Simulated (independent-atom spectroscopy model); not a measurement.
Simulated microprobe data: single-scattering Monte Carlo (8000 tracks, Dirac elastic cross sections, Joy-Luo stopping), k-ratios against notional pure-element standards, absorption on the way out, no fluorescence or Coster-Kronig feeding. H to Be give no line.

Question: At 15 keV and take-off angle 40° a compound of density 4.769 g/cm³ gives the k-ratios Rb Lα 0.161, Te Lα 0.747. It holds only these elements. What is its simplest formula?

Answer: The composition follows by iterating the matrix correction: Rb₂Te₅, with mass fractions Rb 21.1 %, Te 78.9 %. The matrix corrections, mass fraction over k-ratio, are Rb 1.31, Te 1.06; the escaping fractions of the generated X-rays are Rb 0.56, Te 0.89.

Run: 2.5 s of CPU time on 1 thread of Intel(R) Xeon(R) Processor @ 2.60GHz (shared host), peak memory 0.87 GiB. The time includes the standards where they had not yet been cached.
